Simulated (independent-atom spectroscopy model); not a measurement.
Simulated: specular X-ray reflectivity by Parratt recursion with Névot-Croce roughness and Henke factors; no beam divergence or background; θ is the grazing angle of incidence, not 2θ. Photon energy 6930.3 eV (λ = 1.7890 Å).

Problem. A film of Zr lies on Si (density 2.33 g/cm³, roughness 0.64 nm). What thickness, density and surface roughness give this curve?

```tsv
θ (°)	log₁₀ R
0.08	-0.01
0.11	-0.02
0.14	-0.03
0.17	-0.03
0.2	-0.04
0.23	-0.05
0.26	-0.06
0.29	-0.07
0.32	-0.10
0.35	-0.14
0.38	-0.26
0.41	-0.78
0.44	-0.79
0.47	-1.10
0.5	-1.61
0.53	-1.31
0.56	-1.41
0.59	-1.95
0.62	-2.05
0.65	-1.75
0.68	-1.83
0.71	-2.28
0.74	-2.58
0.77	-2.20
0.8	-2.13
0.83	-2.39
0.86	-2.91
0.89	-2.74
0.92	-2.46
0.95	-2.50
0.98	-2.85
1.01	-3.26
1.04	-2.94
1.07	-2.74
1.1	-2.84
1.13	-3.21
1.16	-3.49
1.19	-3.16
1.22	-3.01
1.25	-3.12
1.28	-3.49
1.31	-3.69
1.34	-3.38
1.37	-3.25
1.4	-3.37
1.43	-3.72
1.46	-3.87
1.49	-3.60
1.52	-3.48
1.55	-3.60
1.58	-3.91
1.61	-4.05
1.64	-3.81
1.67	-3.70
1.7	-3.80
1.73	-4.08
1.76	-4.22
1.79	-4.02
1.82	-3.90
1.85	-3.99
```

Solution. The curve was made with thickness 33 nm, density 5.93 g/cm³ and roughness 0.3 nm. In a fit the fringe spacing fixes the thickness, the fringe contrast, and the critical angle where the film's is the higher one, the density, and the decay at high angle the roughness. Three successive clear minima on this grid, from 1.46° to 1.76°, give λ/(2Δsin θ) ≈ 34 nm without a refraction correction.
